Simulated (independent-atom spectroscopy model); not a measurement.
## X-ray reflectivity of Si / Hf / SrTiO₃

Simulated: specular X-ray reflectivity by Parratt recursion with Névot-Croce roughness and Henke factors; no beam divergence or background; θ is the grazing angle of incidence, not 2θ. Photon energy 8047.8 eV; layers from the top.

| layer | density (g/cm³) | thickness (nm) | roughness of its top (nm) |
| --- | --- | --- | --- |
| Si | 2.02 | 49.1 | 0.75 |
| Hf | 11.93 | 40.8 | 0.46 |
| SrTiO₃ | 5.12 | substrate | 0.73 |

```tsv
θ (°)	log₁₀ R
0.06	-0.01
0.07	-0.01
0.08	-0.01
0.09	-0.01
0.1	-0.01
0.11	-0.01
0.12	-0.01
0.13	-0.02
0.14	-0.02
0.15	-0.02
0.16	-0.02
0.17	-0.03
0.18	-0.03
0.19	-0.04
0.2	-0.06
0.21	-0.12
0.22	-0.64
0.23	-0.30
0.24	-0.15
0.25	-0.19
0.26	-0.34
0.27	-0.33
0.28	-0.19
0.29	-0.15
0.3	-0.16
0.31	-0.21
0.32	-0.26
0.33	-0.25
0.34	-0.20
0.35	-0.18
0.36	-0.18
0.37	-0.22
0.38	-0.27
0.39	-0.30
0.4	-0.30
0.41	-0.29
0.42	-0.33
0.43	-0.42
0.44	-0.60
0.45	-0.77
```

The reflectivity stays below one half from 0.42° on. Away from its ends the grid shows 3 minima deeper than 0.02 in log₁₀ R, and log₁₀ R is -0.8 at 0.45°.
